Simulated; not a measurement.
LaScO₃:
Space group Pnma (No. 62); a = 5.835 Å, b = 8.143 Å, c = 5.698 Å, α = β = γ = 90.00°

```tsv
atom	site	symmetry	x	y	z
La	4c	.m.	0.4543	0.2500	0.4882
O	8d	1	0.2033	0.0538	0.2035
Sc	4b	-1	0.0000	0.0000	0.5000
O	4c	.m.	0.0350	0.2500	0.6011
```

Relaxed at zero pressure with plane-wave PAW PBE.

Task: The volume is lowered by 9 % and shape and atoms relax at that volume. What pressure results, and how do the axes share the change?

Result: 17.6 GPa; a -3.5 %, b -3.2 %, c -2.5 %; the energy rises by 62 meV/atom.

Task: The gap sampled on the k-mesh is 3.92 eV before. And after?

Result: 4.05 eV.

Task: Give the new structure.

Result: 
Space group Pnma (No. 62); a = 5.630 Å, b = 7.880 Å, c = 5.554 Å, α = β = γ = 90.00°

```csv
atom,site,symmetry,x,y,z
La,4c,.m.,0.4572,0.2500,0.4906
O,8d,1,0.2032,0.0507,0.2031
Sc,4b,-1,0.0000,0.0000,0.5000
O,4c,.m.,0.0271,0.2500,0.5965
```

The phase is kept; no other phase was compared at this pressure.

Symmetry was held in the PBE relaxation. The run is not spin-polarised. Scalar-relativistic: spin–orbit coupling is off unless named, which matters more the heavier the elements.

Potentials: the later of the program's two PAW sets.
